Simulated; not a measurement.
Relaxed candidate structures of Bi:

A. Fd-3m, origin choice 1 (No. 227), cF8, diamond type; a = b = c = 7.2887 Å, α = β = γ = 90.00°; Bi 8a (0.000, 0.000, 0.000)

B. I4₁/amd, origin choice 1 (No. 141), tI4, AFLOW prototype A_tI4_141_a (A5, as in Sn); a = b = 6.3519 Å, c = 3.3761 Å, α = β = γ = 90.00°; Bi 4a (0.000, 0.000, 0.000)

C. I-43d (No. 220), cI16, AFLOW prototype A_cI16_220_c (as in Li); a = 8.1958 Å, b = 8.1958 Å, c = 8.1958 Å, α = 90.00°, β = 90.00°, γ = 90.00°; Bi 16c (0.188, 0.188, 0.188)

D. P6₃/mmc (No. 194), hP2, hcp (Mg type); a = b = 3.528 Å, c = 5.881 Å, α = β = 90.00°, γ = 120.00°; Bi 2c (0.333, 0.667, 0.250)

**Question.** Rank these by energy per atom (lowest first), as PBE (plane waves to 420 eV, PAW, scalar-relativistic) gives it.

**Answer.** B (reference), C (+0.07 eV/atom), D (+0.10 eV/atom), A (+0.15 eV/atom)

The lowest structure calculated, R-3m, hR2, AFLOW prototype A_hR2_166_c (A7, as in As), is not among these; it lies 0.04 eV/atom below the lowest of them.  1 generated cell of layers, chains or molecules, poorly bound without dispersion, is left out. Each run could gain symmetry but not lose that of its start, so entries can be saddle points. The A7 structure is that of bismuth at ambient pressure; A to D are hypothetical cells, made by placing Bi on known structure types. Spin–orbit coupling, which is strong in Bi, is left out and may shift the differences. Static energies at zero pressure. Each cell has its own k-point mesh; energy differences are given only to the digits this allows. No spin polarisation in the result.
